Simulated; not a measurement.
Here is the system:

MnNi:
```
CELL_PARAMETERS angstrom
      3.52753     0.00000     0.00000
      0.00000     3.52753     0.00000
      0.00000     0.00000     3.55045
ATOMIC_POSITIONS crystal
  Mn 0.00000 0.00000 0.00000
  Mn 0.50000 0.50000 0.00000
  Ni 0.50000 0.00000 0.50000
  Ni 0.00000 0.50000 0.50000
```
The run is spin-polarised.

This is the PBEsol-relaxed structure.

### Question
All from DFT-PBEsol with PAW potentials, unless another level is named. Give the magnetic order.

### Answer
antiferromagnetic.

Space group P4/mmm (L1₀ or tetragonal B2). Its axis ratio c/a = 1.42 (in the two-atom chemical cell, not the four-atom magnetic cell above) departs by over 6 % from that of the usual cell of this phase: another minimum, or an error of the functional. Symmetry was held in the PBEsol relaxation, as lowered by the spin order; its stability against distortions is not shown here. The final state is antiferromagnetic, chosen from 5 collinear starts compared on coarse meshes (ties went to the first, and starts can fall back to one state), not a proven ground state.

Potentials: the later of the program's two PAW sets.
